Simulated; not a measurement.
A decomposition energy, worked out: InBiO

Method: DFT PBE, scalar-relativistic, plane waves, PAW. Settings: cutoff 420 eV, Γ-centred meshes spaced at most about 0.3 Å⁻¹, and about 0.25 Å⁻¹ or finer for metals (2π included), Gaussian smearing. No spin polarisation.

The zero of energy is the elements' standard structures at the same level (O₂ as a molecule); no fitted shifts are applied.

All energies are static (0 K, no zero-point motion). Spin–orbit coupling, which can matter for Bi, is left out.

A trial structure of InBiO (reached from: NdZnIn type (P6_3/mmc); relaxed: space group P6_3/mmc (No. 194), a = 3.625 Å, c = 12.087 Å) has a formation energy of -0.461 eV/atom. At its composition the lowest mixture among the elements and 17 reference phases computed alike (others may be missing) consists of these:

```csv
phase,source,ΔE_f (eV/atom)
Bi (solid),element,-0.002
InBi (P4/nmm),Materials Project,-0.006
In2O3 (Ia-3),Materials Project,-1.556
```

The lowest database cell of Bi (-0.002) lies slightly below the reference, hence the non-zero entry.

Q: Write the balanced decomposition and find its energy per atom, per formula unit and per mole of formula units.

A: Balancing In, Bi and O gives 3 InBiO → 2 Bi + InBi + In2O3. The left side holds 9 atoms, and the products take 2/9 (Bi), 2/9 (InBi) and 5/9 (In2O3) of them. The mixture therefore lies at 2/9 × (-0.002) + 2/9 × (-0.006) + 5/9 × (-1.556) = -0.866 eV/atom. The reaction energy is -0.866 − (-0.461) = -0.405 eV/atom. Times 3 atoms that is -1.215 eV per InBiO, and times 96.485 it is -117 kJ per mole of InBiO. Decomposition is downhill, so the trial structure is unstable against this mixture.
